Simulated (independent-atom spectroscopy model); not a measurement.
Model calculation of the angle-resolved photoelectron peak ratio of a uniform film on a substrate, with effective attenuation lengths from TPP-2M inelastic mean free paths (nominal band gaps) corrected for elastic scattering by the single-scattering albedo, Dirac-Hartree-Slater cross sections, magic-angle geometry in the dipole approximation. Angles are from the surface normal. Film Rh (11.62 g/cm³) on Al₂O₃ (3.95 g/cm³), photon energy 1486.7 eV, peaks Rh 3d5/2 (film) and O 1s (substrate).

Attenuation lengths: 1.25 nm for the film peak in the film, 1.05 nm for the substrate peak in the film and 2.06 nm in the substrate.

Problem. The model is R = R∞·[1 − exp(−d/(L_f cos θ))]/exp(−d/(L_s cos θ)), with L_f and L_s the lengths of the film and substrate peaks in the film, and R∞ = 1.666 the ratio of the two bulk signals. How thick is the film?

```csv
emission angle (°),film/substrate ratio
0,12.6
10,13.1
20,14.8
30,18.5
40,26.6
45,34.4
50,47.7
55,73.3
```

Solution. d = 2.3 nm. At normal emission 1 − exp(−d/L_f) = 0.841 and exp(−d/L_s) = 0.111, which gives R ≈ 12.6.
